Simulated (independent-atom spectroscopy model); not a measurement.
**X-ray reflectivity of AlN / GaAs**

Calculated: specular X-ray reflectivity by Parratt recursion with Névot-Croce roughness and Henke factors; no beam divergence or background; θ is the grazing angle of incidence, not 2θ. Photon energy 6930.3 eV; layers from the top.

```
layer  density (g/cm³)  thickness (nm)  roughness of its top (nm)
  AlN             3.06            29.2                       0.46
 GaAs             5.32       substrate                        0.2
```

(θ (°), log₁₀ R): (0.090, 0.00), (0.130, -0.01), (0.170, -0.01), (0.210, -0.02), (0.250, -0.02), (0.290, -0.06), (0.330, -0.38), (0.370, -0.66), (0.410, -1.81), (0.450, -1.26), (0.490, -1.69), (0.530, -3.12), (0.570, -2.06), (0.610, -1.99), (0.650, -2.52), (0.690, -3.36), (0.730, -2.54), (0.770, -2.49), (0.810, -2.97), (0.850, -3.82), (0.890, -2.99), (0.930, -2.87), (0.970, -3.25), (1.010, -4.27), (1.050, -3.43), (1.090, -3.19), (1.130, -3.45), (1.170, -4.42), (1.210, -3.91), (1.250, -3.51), (1.290, -3.63), (1.330, -4.37), (1.370, -4.48), (1.410, -3.83), (1.450, -3.82), (1.490, -4.33), (1.530, -5.22), (1.570, -4.20), (1.610, -4.03), (1.650, -4.35)

The reflectivity stays below one half from 0.33° on. Away from its ends the grid shows 8 minima deeper than 0.02 in log₁₀ R, and log₁₀ R is -4.3 at 1.65°.
